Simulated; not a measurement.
Q: Each is relaxed and computed with PBE in a plane-wave PAW code. Which is the only metal?
A) InP, zinc blende
B) AlAs, P6_222 (Al on 3c, As on 3d)
C) BAs, P4_2/mnm (B on 4g, As on 4f)
D) InAs, P-6m2 (In on 1a, As on 1f)

A: D, InAs, P-6m2 (In on 1a, As on 1f). InAs: metal; BAs: gap 0.80 eV (indirect); AlAs: gap 0.71 eV (direct); InP: gap 0.44 eV (direct). Constructed cells (a structure type filled with these elements, in neither database checked): InAs, P-6m2 (In on 1a, As on 1f); AlAs, P6_222 (Al on 3c, As on 3d). Typed or built starts, not in the databases checked: BAs, P4_2/mnm (B on 4g, As on 4f). Not the usual ambient phase: InAs, P-6m2 (In on 1a, As on 1f); BAs, P4_2/mnm (B on 4g, As on 4f); AlAs, P6_222 (Al on 3c, As on 3d). All cells were relaxed under the symmetry of their starts (and spin orders); stability against distortions was not tested throughout. Spin–orbit coupling is left out wherever it is not named.

Potentials: the later of the program's two PAW sets.
